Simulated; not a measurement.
HfO2 (rutile, P4_2/mnm) under volume change, r²SCAN (plane waves, PAW), shape and atoms relaxed at each volume.

```
V (Å³/atom)  E − E(relaxed) (meV/atom)  P (GPa)  gap on the k-mesh (eV)
-----------  -------------------------  -------  ----------------------
11.435                            84.0    25.82                    4.90
11.812                            35.3    15.83                    4.76
12.189                             8.3     7.29                    4.64
12.566                             0.0     0.00                    4.53
12.943                             7.5    -6.20                    4.43
13.320                            28.3   -11.41                    4.36
13.697                            60.5   -15.77                    4.30
```

**Question.** What does a third-order Birch–Murnaghan fit give for V₀, B₀ and B′?

**Answer.** V₀ = 12.57 Å³/atom, B₀ = 222 GPa, B′ = 4.4.

**Question.** What slope does a straight-line fit of the gap against ln V over all seven volumes give, and what average pressure response follows from it with B₀?

**Answer.** dE_g/d ln V ≈ -3.3 eV, so dE_g/dP = −(dE_g/d ln V)/B₀ ≈ 15 meV/GPa (for the gap sampled on this mesh).

The workflow started from a Materials Project entry (that database holds measured and hypothetical structures alike); the Crystallography Open Database copy checked does not list it. It is not the phase usual at ambient conditions (monoclinic, space group No. 14). The cell was relaxed with r²SCAN under the symmetry of its start; of distortions, only those at the zone centre were tested. No spin polarisation was allowed. Spin–orbit coupling is left out wherever it is not named.

Potentials: the earlier of the program's two PAW sets. The files were generated under PBE; for other functionals the program regenerates the frozen cores, and for LDA and PBEsol the local potential too.
